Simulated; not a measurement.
Data:

SrClF:
Space group P4/nmm, origin choice 1 (No. 129); a = b = 4.0852 Å, c = 6.9133 Å, α = β = γ = 90.00°

| atom | site | symmetry | x | y | z |
|---|---|---|---|---|---|
| Sr | 2c | 4mm | 0.5000 | 0.0000 | 0.2013 |
| Cl | 2c | 4mm | 0.0000 | 0.5000 | 0.3564 |
| F | 2a | -4m2 | 0.0000 | 0.0000 | 0.0000 |

This is the PBEsol-relaxed structure.

All from PBEsol in a plane-wave PAW code, unless another level is named. Predict the Born charges (a third of the trace).

Sr +2.55, Cl -1.19, F -1.36 e.

And the electronic dielectric constant ε∞ (DFPT)?

3.02 (xx = yy), 2.95 (zz).

The first step of the workflow began from a Materials Project structure, measured or hypothetical; the Crystallography Open Database files this formula in space group No. 129, but the cells were not matched. Its standing as an ambient phase is unchecked. The cell was relaxed with PBEsol under the symmetry of its start; its stability against distortions is not shown here. Scalar-relativistic: spin–orbit coupling is off unless named, which matters more the heavier the elements.

Potentials: the later of the program's two PAW sets.
